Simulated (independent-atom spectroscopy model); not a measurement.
# X-ray reflectivity of IrO₂ / ZrN / SiO₂

Model calculation of the specular X-ray reflectivity by Parratt recursion with Névot-Croce roughness and Henke factors; no beam divergence or background; θ is the grazing angle of incidence, not 2θ. Photon energy 17479.3 eV; layers from the top.

```tsv
layer	density (g/cm³)	thickness (nm)	roughness of its top (nm)
IrO₂	10.84	56	0.72
ZrN	7.01	2.08	0.6
SiO₂	2.2	substrate	0.56
```

```
θ (°)  log₁₀ R
 0.06    -0.02
 0.07    -0.03
 0.08    -0.03
 0.09    -0.04
  0.1    -0.05
 0.11    -0.05
 0.12    -0.06
 0.13    -0.07
 0.14    -0.08
 0.15    -0.09
 0.16    -0.11
 0.17    -0.13
 0.18    -0.16
 0.19    -0.23
  0.2    -0.39
 0.21    -0.65
 0.22    -0.84
 0.23    -1.01
 0.24    -1.18
 0.25    -1.29
 0.26    -1.39
 0.27    -1.60
 0.28    -1.54
 0.29    -1.84
  0.3    -1.78
 0.31    -1.86
 0.32    -2.13
 0.33    -1.99
 0.34    -2.15
 0.35    -2.34
 0.36    -2.21
 0.37    -2.39
 0.38    -2.54
 0.39    -2.44
  0.4    -2.60
 0.41    -2.73
 0.42    -2.66
 0.43    -2.79
 0.44    -2.91
 0.45    -2.88
 0.46    -2.98
 0.47    -3.06
 0.48    -3.08
 0.49    -3.18
  0.5    -3.22
 0.51    -3.24
 0.52    -3.40
 0.53    -3.41
 0.54    -3.37
 0.55    -3.58
```

The reflectivity stays below one half from 0.2° on. Away from its ends the grid shows 8 minima deeper than 0.02 in log₁₀ R, and log₁₀ R is -3.6 at 0.55°. Above the critical angle this step would barely resolve the fastest fringes.
